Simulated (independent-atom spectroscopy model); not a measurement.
Simulated: angle-resolved photoelectron peak ratio of a uniform film on a substrate, with effective attenuation lengths from TPP-2M inelastic mean free paths (nominal band gaps) corrected for elastic scattering by the single-scattering albedo, Dirac-Hartree-Slater cross sections, magic-angle geometry in the dipole approximation. Angles are from the surface normal. Film CuO (6.2 g/cm³) on Si (2.33 g/cm³), photon energy 9251.7 eV, peaks Cu 1s (film) and Si 1s (substrate).

Attenuation lengths: 0.560 nm for the film peak in the film, 8.91 nm for the substrate peak in the film and 12.1 nm in the substrate.

Question: The model is R = R∞·[1 − exp(−d/(L_f cos θ))]/exp(−d/(L_s cos θ)), with L_f and L_s the lengths of the film and substrate peaks in the film, and R∞ = 0.5851 the ratio of the two bulk signals. How thick is the film?

| emission angle (°) | film/substrate ratio |
| --- | --- |
| 0 | 1.55 |
| 10 | 1.58 |
| 20 | 1.65 |
| 30 | 1.81 |
| 40 | 2.09 |
| 45 | 2.33 |
| 50 | 2.67 |
| 55 | 3.21 |

Answer: d = 8.7 nm. At normal emission 1 − exp(−d/L_f) = 1.00 and exp(−d/L_s) = 0.377, which gives R ≈ 1.55.
